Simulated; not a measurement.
Input and steps of a relaxation of cell and atoms on AlIn₂N₃ on the sites of SrCu2O3 (No. 65) (a PAW code, PBEsol). It starts from a supercell of the PBEsol minimum, slightly strained and with each coordinate displaced at random by about 0.06 Å.

```yaml
crystal:
  lattice:
    - [2.7529178572, -5.2116215977, 0.0308119035]
    - [2.7167196237, 5.1926466723, -0.0325959853]
    - [-0.0009836166, -0.0183251321, 2.9822371304]
  atoms:
    - { symbol: Al, position: [-0.0155246324, -0.0246497126, 0.5020087634] }
    - { symbol: In, position: [0.6742584107, 0.2958364455, -0.0262493599] }
    - { symbol: In, position: [0.3213157862, 0.7061884734, -0.0058602681] }
    - { symbol: "N", position: [0.1177639989, 0.8729709105, -0.0225329287] }
    - { symbol: "N", position: [0.8771519435, 0.1177276208, -0.057731449] }
    - { symbol: "N", position: [0.4853662863, 0.476930959, 0.0231435772] }
kpoints:
  mp_grid: { grid: [4, 4, 6] }
hamiltonian:
  xc: pbesol
scf:
  occupations: { method: fermi_dirac, width: 0.05 }
relax:
  f_tol: 0.01
  cell: {}
  max_steps: 120
```

The trajectory has 15 recorded frames, each with positions in Å and forces in eV/Å. The last, and any step after a large change of cell, is solved on a basis re-selected at its cell; pressure is positive in compression.

Step 1: energy 0.0 meV/atom from step 1, largest force component 3.844 eV/Å, pressure +4.88 GPa
```xyz
6
Lattice="2.7529 -5.2116 0.0308 2.7167 5.1926 -0.0326 -0.0010 -0.0183 2.9822" Properties=species:S:1:pos:R:3:forces:R:3 pbc="T T T"
Al   -0.1102   -0.0563    1.4974    0.4121    0.0985   -1.8773
In    2.6599   -1.9773   -0.0672    0.7232    0.5025   -0.2298
In    2.8031    1.9925   -0.0306   -0.4657   -3.8443   -0.0533
N     2.6958    3.9197   -0.0920   -0.4164    1.3618    0.5678
N     2.7346   -3.9590   -0.1490   -0.3484   -0.0303    1.2062
N     2.6318   -0.0534    0.0684    0.0951    1.9117    0.3864
```

Step 2: energy -70.7 meV/atom from step 1, largest force component 1.451 eV/Å, pressure -0.64 GPa
```xyz
6
Lattice="2.6827 -5.1428 0.0186 2.9556 5.2867 -0.0392 -0.0118 -0.0167 3.0035" Properties=species:S:1:pos:R:3:forces:R:3 pbc="T T T"
Al   -0.0778   -0.0424    1.4533    0.1863   -0.0301   -1.4510
In    2.7752   -1.8643   -0.0775   -0.0470   -0.0809   -0.3771
In    2.8762    1.9950   -0.0577    0.5838   -0.5384   -0.3313
N     2.8474    4.0031   -0.1368    0.0583    0.2113    0.3682
N     2.6623   -3.8842   -0.1745   -0.5077    0.1860    0.8918
N     2.7387    0.0589    0.1828   -0.2737    0.2523    0.8994
```

Step 3: energy -142.8 meV/atom from step 1, largest force component 1.908 eV/Å, pressure -2.29 GPa
```xyz
6
Lattice="2.6813 -5.1095 0.0035 2.9568 5.2549 -0.0393 -0.0201 -0.0121 3.0296" Properties=species:S:1:pos:R:3:forces:R:3 pbc="T T T"
Al   -0.0557   -0.0285    1.3786    0.0754   -0.0956   -1.0200
In    2.7852   -1.8258   -0.0880    0.1417    0.1792   -0.5741
In    2.9139    1.9312   -0.0729    0.7898    0.7422   -0.8117
N     2.8513    3.9772   -0.2027    0.0644   -0.2979    0.0452
N     2.5914   -3.8590   -0.2268   -0.4870    0.3471    0.4530
N     2.7319    0.0769    0.3749   -0.5844   -0.8750    1.9076
```

Step 4: energy -252.2 meV/atom from step 1, largest force component 2.561 eV/Å, pressure -3.20 GPa
```xyz
6
Lattice="2.6486 -5.0402 -0.0008 2.9483 5.1983 -0.0393 -0.0225 -0.0106 3.0485" Properties=species:S:1:pos:R:3:forces:R:3 pbc="T T T"
Al   -0.0422   -0.0217    1.3118    0.1732   -0.1497   -0.7045
In    2.7796   -1.7643   -0.0993    0.1858    0.5168   -0.7456
In    2.9285    1.8736   -0.0885    0.9843    0.6929   -1.1995
N     2.8451    3.9264   -0.2658   -0.0229   -0.3995   -0.1088
N     2.5196   -3.7989   -0.2748   -0.5298    0.4510    0.1972
N     2.6850    0.0899    0.5769   -0.7905   -1.1114    2.5613
```

Step 5: energy -408.1 meV/atom from step 1, largest force component 2.474 eV/Å, pressure -4.71 GPa
```xyz
6
Lattice="2.6239 -4.9680 0.0004 2.8946 5.1109 -0.0373 -0.0206 -0.0099 3.0705" Properties=species:S:1:pos:R:3:forces:R:3 pbc="T T T"
Al   -0.0304   -0.0187    1.2744    0.4966   -0.1625   -0.3226
In    2.7640   -1.7053   -0.1438    0.3890    1.1511   -0.7202
In    2.9376    1.7997   -0.1431    0.8569   -0.4401   -1.0689
N     2.7999    3.8484   -0.2996   -0.2827   -0.3301   -0.2666
N     2.4566   -3.7342   -0.2888   -0.5917    0.3521   -0.0954
N     2.5969    0.0791    0.7781   -0.8679   -0.5705    2.4736
```

Step 6: energy -561.7 meV/atom from step 1, largest force component 2.448 eV/Å, pressure -5.24 GPa
```xyz
6
Lattice="2.5895 -4.8654 -0.0020 2.8604 5.0086 -0.0270 -0.0163 -0.0058 3.0845" Properties=species:S:1:pos:R:3:forces:R:3 pbc="T T T"
Al    0.0054   -0.0146    1.2241    0.7639   -0.1405   -0.0764
In    2.7622   -1.5946   -0.1692    0.3981    0.8563   -0.8954
In    2.9065    1.6907   -0.1577    0.9372   -0.2331   -1.2730
N     2.7540    3.7462   -0.3415   -0.5263   -0.2668   -0.1481
N     2.4079   -3.6388   -0.3316   -0.4951    0.4162   -0.0550
N     2.5220    0.0843    0.9781   -1.0777   -0.6320    2.4477
```

Step 7: energy -720.2 meV/atom from step 1, largest force component 1.263 eV/Å, pressure -3.96 GPa
```xyz
6
Lattice="2.5568 -4.7732 0.0017 2.7741 4.8882 -0.0199 -0.0102 -0.0044 3.0913" Properties=species:S:1:pos:R:3:forces:R:3 pbc="T T T"
Al    0.0526   -0.0123    1.2013    1.0798   -0.0947    0.0531
In    2.7454   -1.4983   -0.2217    0.5476    0.5479   -0.6491
In    2.8613    1.5680   -0.2098    0.6918   -0.1436   -0.8006
N     2.6472    3.6316   -0.3623   -0.7855   -0.2309    0.0577
N     2.3630   -3.5499   -0.3464   -0.3427    0.3258    0.0759
N     2.3997    0.0672    1.1705   -1.1910   -0.4045    1.2628
```

Step 8: energy -840.9 meV/atom from step 1, largest force component 0.679 eV/Å, pressure -0.67 GPa
```xyz
6
Lattice="2.6717 -4.6992 0.0095 2.7217 4.7271 -0.0069 0.0013 -0.0026 3.0668" Properties=species:S:1:pos:R:3:forces:R:3 pbc="T T T"
Al    0.1971   -0.0192    1.2353    0.4088    0.1140    0.0169
In    2.9432   -1.4581   -0.2997    0.2871   -0.0357   -0.0191
In    2.9611    1.4607   -0.3025    0.3184    0.0403   -0.0030
N     2.4585    3.4908   -0.3026   -0.1561   -0.2998   -0.0291
N     2.4247   -3.4841   -0.2857   -0.1792    0.2459   -0.0328
N     2.2440    0.0050    1.2276   -0.6788   -0.0647    0.0668
```

Step 9: energy -848.8 meV/atom from step 1, largest force component 0.126 eV/Å, pressure -0.13 GPa
```xyz
6
Lattice="2.6686 -4.7264 0.0050 2.6711 4.7291 -0.0041 0.0005 -0.0006 3.0724" Properties=species:S:1:pos:R:3:forces:R:3 pbc="T T T"
Al    0.2084   -0.0119    1.2363    0.1256    0.0021   -0.0017
In    2.9351   -1.4707   -0.3027    0.0309    0.0274    0.0067
In    2.9331    1.4481   -0.2998    0.0392   -0.0124    0.0014
N     2.4214    3.4784   -0.3038   -0.0729   -0.0826   -0.0010
N     2.4152   -3.4977   -0.2953   -0.0283    0.0519   -0.0019
N     2.1837   -0.0124    1.2359   -0.0946    0.0137   -0.0036
```

Step 10: energy -849.1 meV/atom from step 1, largest force component 0.027 eV/Å, pressure -0.09 GPa
```xyz
6
Lattice="2.6639 -4.7307 0.0044 2.6627 4.7313 -0.0046 -0.0001 -0.0005 3.0773" Properties=species:S:1:pos:R:3:forces:R:3 pbc="T T T"
Al    0.2128   -0.0121    1.2373    0.0106   -0.0017    0.0004
In    2.9273   -1.4698   -0.3017   -0.0062    0.0070    0.0007
In    2.9270    1.4465   -0.3006   -0.0074   -0.0072   -0.0004
N     2.4105    3.4743   -0.3054    0.0115    0.0267    0.0006
N     2.4113   -3.4978   -0.2974    0.0132   -0.0261    0.0006
N     2.1755   -0.0121    1.2376   -0.0218    0.0013   -0.0019
```

Step 11: energy -849.1 meV/atom from step 1, largest force component 0.005 eV/Å, pressure -0.01 GPa
```xyz
6
Lattice="2.6625 -4.7311 0.0037 2.6610 4.7316 -0.0040 -0.0001 -0.0001 3.0769" Properties=species:S:1:pos:R:3:forces:R:3 pbc="T T T"
Al    0.2126   -0.0121    1.2373    0.0043    0.0000    0.0003
In    2.9248   -1.4698   -0.3014   -0.0018   -0.0022    0.0000
In    2.9243    1.4462   -0.3011   -0.0010    0.0024   -0.0001
N     2.4104    3.4756   -0.3046   -0.0030   -0.0001   -0.0004
N     2.4115   -3.4993   -0.2979   -0.0035    0.0001   -0.0001
N     2.1730   -0.0119    1.2372    0.0051   -0.0002    0.0002
```

Step 12: energy -848.0 meV/atom from step 1, largest force component 0.005 eV/Å, pressure -0.16 GPa
```xyz
6
Lattice="2.6625 -4.7311 0.0037 2.6610 4.7316 -0.0040 -0.0001 -0.0001 3.0769" Properties=species:S:1:pos:R:3:forces:R:3 pbc="T T T"
Al    0.2126   -0.0121    1.2373    0.0047    0.0000    0.0003
In    2.9248   -1.4698   -0.3014   -0.0018   -0.0038    0.0001
In    2.9243    1.4462   -0.3011   -0.0010    0.0040   -0.0002
N     2.4104    3.4756   -0.3046   -0.0032   -0.0002   -0.0003
N     2.4115   -3.4993   -0.2979   -0.0037    0.0002   -0.0001
N     2.1730   -0.0119    1.2372    0.0049   -0.0002    0.0002
```

Step 13: energy -848.0 meV/atom from step 1, largest force component 0.007 eV/Å, pressure +0.04 GPa
```xyz
6
Lattice="2.6599 -4.7277 0.0020 2.6587 4.7284 -0.0019 0.0001 0.0010 3.0784" Properties=species:S:1:pos:R:3:forces:R:3 pbc="T T T"
Al    0.2127   -0.0117    1.2379    0.0013    0.0002    0.0002
In    2.9211   -1.4691   -0.3009    0.0000    0.0074    0.0005
In    2.9208    1.4455   -0.3015   -0.0002   -0.0072   -0.0004
N     2.4084    3.4734   -0.3024    0.0028    0.0049   -0.0008
N     2.4094   -3.4972   -0.3000    0.0012   -0.0049    0.0008
N     2.1724   -0.0114    1.2380   -0.0051   -0.0004   -0.0003
```

Step 14: energy -848.0 meV/atom from step 1, largest force component 0.000 eV/Å, pressure 0.00 GPa
```xyz
6
Lattice="2.6599 -4.7285 0.0019 2.6588 4.7291 -0.0021 -0.0001 0.0010 3.0785" Properties=species:S:1:pos:R:3:forces:R:3 pbc="T T T"
Al    0.2126   -0.0117    1.2379   -0.0004    0.0000    0.0000
In    2.9212   -1.4690   -0.3009   -0.0001   -0.0002   -0.0001
In    2.9208    1.4454   -0.3018    0.0001    0.0001   -0.0001
N     2.4087    3.4740   -0.3029    0.0000   -0.0003   -0.0001
N     2.4095   -3.4978   -0.2999    0.0002    0.0003    0.0003
N     2.1720   -0.0114    1.2379    0.0002    0.0000    0.0000
```

Step 15: energy -848.0 meV/atom from step 1, largest force component 0.000 eV/Å, pressure 0.00 GPa
```xyz
6
Lattice="2.6599 -4.7285 0.0019 2.6588 4.7291 -0.0021 -0.0001 0.0010 3.0785" Properties=species:S:1:pos:R:3:forces:R:3 pbc="T T T"
Al    0.2126   -0.0117    1.2379   -0.0005    0.0000    0.0000
In    2.9212   -1.4690   -0.3009   -0.0001   -0.0003    0.0000
In    2.9208    1.4454   -0.3018    0.0001    0.0002   -0.0001
N     2.4087    3.4740   -0.3029    0.0000   -0.0003   -0.0001
N     2.4095   -3.4978   -0.2999    0.0002    0.0003    0.0003
N     2.1720   -0.0114    1.2379    0.0002    0.0000    0.0000
```

In 13 steps the volume changed by -8.8 %; between the first SCF and the last, each on a basis chosen for its cell, the energy fell by 848 meV an atom. Final cell: it is orthorhombic, Amm2 (No. 38); conventional cell a = 3.078 Å, b = 9.458 Å, c = 5.319 Å, 12.90 Å³ an atom. Al has 5 N at 1.96–2.03 Å; In has 4 N at 2.09–2.25 Å and 1 In at 2.91 Å; N has 2 Al at 2.03 Å and 2 In at 2.09–2.16 Å; N has 1 Al at 1.96 Å and 4 In at 2.25 Å.

Run as `dft run input.yaml --threads 2 --pin off --max-ram 2211MiB --backend cpu --events-out ev --progress --plain --runs-dir out`.

Task: It ran on 2 threads of Arm Neoverse V1 (shared host). About how long did it take, and what peak of host memory did it reach?

Result: About 89 s, with a peak of 0.4 GiB.

Simulation only: spin-unpolarised, and no claim that this is the phase found in nature.
